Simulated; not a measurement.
An input:

Input:
```yaml
crystal:
  lattice:
    - [0.0, 2.8138018472, 2.8138018472]
    - [2.8138018472, 0.0, 2.8138018472]
    - [2.8138018472, 2.8138018472, 0.0]
  atoms:
    - { symbol: Cd, position: [0.5, 0.5, 0.5] }
    - { symbol: Se, position: [0.0, 0.0, 0.0] }
kpoints:
  mp_grid: { grid: [13, 13, 13] }
  band_path:
    path:
      - [[0.0, 0.0, 0.0], [0.5, 0.0, 0.5], [0.625, 0.25, 0.625]]  # Γ-X-U
      - [[0.375, 0.375, 0.75], [0.0, 0.0, 0.0], [0.5, 0.5, 0.5], [0.5, 0.25, 0.75], [0.5, 0.0, 0.5]]  # K-Γ-L-W-X
    npoints: 18
basis: { xc_grid: 2 }
hamiltonian:
  xc: pbesol
  pseudopotentials: { kind: paw }
scf:
  n_extra_bands: 8
  convergence: { dr2_threshold: 0.0000000001 }
  occupations: { method: gaussian, width: 0.05 }
checkpoint: { write: metal.run }
output:
  forces: true
  stress: true
  eigenvalues: true
  cutoff_correction: 700 eV
  dos:
    e_range: [-15.0, 12.0]
    de: 0.05
    nscf_kmesh: { grid: [19, 19, 19] }
    projected: { site_lists: { cell: [Cd, Se] } }
```

How many symmetry operations and irreducible k-points will the run report?

48 operations, 84 of 2197 k-points.

With a cutoff of 420 eV, how many plane waves at Γ?

893.

It took very roughly 16 core-seconds on shared server cores.

Space group Fm-3m (rock salt). This is a known high-pressure phase of the composition, computed here at zero pressure and temperature. The cell was relaxed with PBEsol; of distortions, only those at the zone centre were tested.

Potentials: the later of the program's two PAW sets.

The program is a plane-wave DFT code.
